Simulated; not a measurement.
Monolayer P (puckered, Pmna in the vacuum cell, 4 atoms) under equal strain ε along x and y, atoms relaxed, r²SCAN+D4 (plane waves, PAW). Strained cells keep size and symmetry, so buckling is not allowed; words on stability below refer to the unstrained layer.

| ε (%) | tension xx (N/m) | gap on the k-mesh (eV) |
|---|---|---|
| -4 | -6.55 | 0.54 |
| -2 | ? | ? |
| 0 | 0.00 | 1.04 |
| 2 | 2.48 | 1.24 |
| 4 | 4.51 | 1.33 |

Q: Fit the shown tensions and predict the withheld one.

A: A parabola gives σ = -0.01 + 138.1ε + (-631)ε² N/m, whose slope estimates C11 + C12. At ε = -0.02 that is -3.02 N/m. The run itself gave -2.99 N/m.

Q: Do the same for the gap, with a straight line.

A: E_g = 0.99 + (10.19)ε eV gives 0.79 eV. The run gave 0.81 eV.

A layer that has been made, often on a substrate. The cell was relaxed with r²SCAN+D4 under the symmetry of its start; its stability against distortions is not shown here.

Potentials: the earlier of the program's two PAW sets. The files were generated under PBE; for other functionals the program regenerates the frozen cores, and for LDA and PBEsol the local potential too.
